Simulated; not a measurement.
## NbAs: field gradients at two levels of theory

Cell: a COD entry, ions relaxed with PBE at fixed cell.

```
Nb As
1.0
    -1.72585    1.72585    5.84000
     1.72585   -1.72585    5.84000
     1.72585    1.72585   -5.84000
Nb As
2 2
Direct
  0.74887 0.74887 0.00000
  0.49887 0.99887 0.50000
  0.16713 0.16713 0.00000
  0.91713 0.41713 0.50000
```

Atom numbers follow the list; atoms alike are taken as one site, whose name carries the number of the first.

First run. Method: Kohn–Sham DFT, PBE, plane waves and PAW, scalar-relativistic, collinear spin, 420 eV cutoff, Γ-centred 13×13×13 k-points, Fermi–Dirac smearing 0.05 eV. Start moments as typed (μB): 2 on each Nb, none on the rest.

| site | atom | V_zz (10²¹ V/m²) | η |
| --- | --- | --- | --- |
| Nb | 1 | 1.84 | 0.85 |
| As | 3 | 2.89 | 0.33 |

Second run. The same atoms and settings, except that the functional is r2SCAN and the cutoff is 500 eV.

(1) What does the second run give?

## Answers

(1) 

```csv
site,atom,V_zz,η,change of V_zz
Nb,1,1.72,0.82,-0.12
As,3,2.78,0.32,-0.11
```

The largest change of V_zz is on Nb, from 1.84 to 1.72. In per cent, |V_zz| changes by -4 on As (all sites that start above 2).

With no gap above 0.1 eV, as in a metal, the gradients can converge slowly in k. Without spin–orbit coupling (the program notes it for Nb) the gradients can shift by some per cent, and by up to a factor of two, as the program warns. Semilocal functionals make gaps too small and can close them, so the real compound need not be a metal. The start moments die out, and the run ends without spin.
For the second run: The program didn't check the stability of this electronic state in full, so a lower one may lie near.

Of two timed runs behind this (inputs of 4 atoms), the shorter took 12 min of wall time and the longer 17 min, on one thread of Intel Xeon at 2.5 GHz (Skylake/Cascade Lake). Launch command: `dft run input.yaml --threads 1 --pin off --max-ram 3072MiB --backend cpu --events-out ev --progress --plain --runs-dir out`. The hosts were shared, so the times are rough. The program was a development build.
